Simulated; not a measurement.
Problem. Monolayer WN$_{4}$Si$_{2}$ (MA2Z4 (prismatic core, outer Z over the empty site)-type, P-6m2 in the vacuum cell, 7 atoms) is relaxed with PBE in a plane-wave PAW code. What in-plane lattice and thickness result?

Solution. a = 2.914 Å; 7.01 Å between the outermost nuclei.

Band gap: 2.05 eV (indirect). Valence-band maximum: at Γ. Conduction-band minimum: at K. Ionisation potential (Kohn–Sham): 5.12 eV. Electron affinity (Kohn–Sham): 3.07 eV. Electron effective mass, in the valley at K: 0.33 mₑ. Hole effective mass, in the valley at Γ: 1.5 mₑ. Electron effective mass with spin–orbit coupling, in the valley at K: 0.29 mₑ. Hole effective mass with spin–orbit coupling, in the valley at Γ: 1.6 mₑ.

The layer was typed in or built on a layer type; whether it exists free-standing was not checked. The PBE relaxation kept the symmetry of its start; its stability against distortions is not shown here. The run is not spin-polarised. Scalar-relativistic: spin–orbit coupling is off unless named, which matters more the heavier the elements.

Potentials: the later of the program's two PAW sets.
